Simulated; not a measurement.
AlN:
Space group P4₂/mnm (No. 136); a = 5.294 Å, b = 5.294 Å, c = 3.109 Å, α = 90.00°, β = 90.00°, γ = 90.00°

```tsv
atom	site	symmetry	x	y	z
Al	4g	m.2m	0.1771	0.1771	0.5000
N	4f	m.2m	0.3153	0.3153	0.0000
```

Relaxed with PBEsol.

**Question.** Decompose the optical modes at the zone centre into irreducible representations, and say which are infrared and Raman allowed.

**Answer.** Point group 4/mmm: Γ_opt = 2A1g + 2A2g + A2u + 2B1g + 2B1u + 2B2g + 2Eg + 3Eu. Infrared: A2u, Eu. Raman: A1g, B1g, B2g, Eg.

**Question.** Assign frequencies (DFPT, plane-wave PAW PBEsol; without the LO–TO term).

**Answer.** B1g 142, Eg 209, B1u 335, A1g 397, A2g 402, Eu 465, B1g 470, B2g 574, Eu 589, A2g 613, Eu 693, Eg 698, B1u 716, A2u 723, A1g 749, B2g 804 cm⁻¹.

Subscripts of B labels follow the axes of the standard setting.

Space group P4_2/mnm. The start of the workflow was typed in or built on a structure type; neither database checked (COD, Materials Project) lists it. It is not the phase usual at ambient conditions (space group No. 186, 216). The cell was relaxed with PBEsol under the symmetry of its start; whether a distortion lowers the energy is not shown.

Potentials: the earlier of the program's two PAW sets. The files were generated under PBE; for other functionals the program regenerates the frozen cores, and for LDA and PBEsol the local potential too.
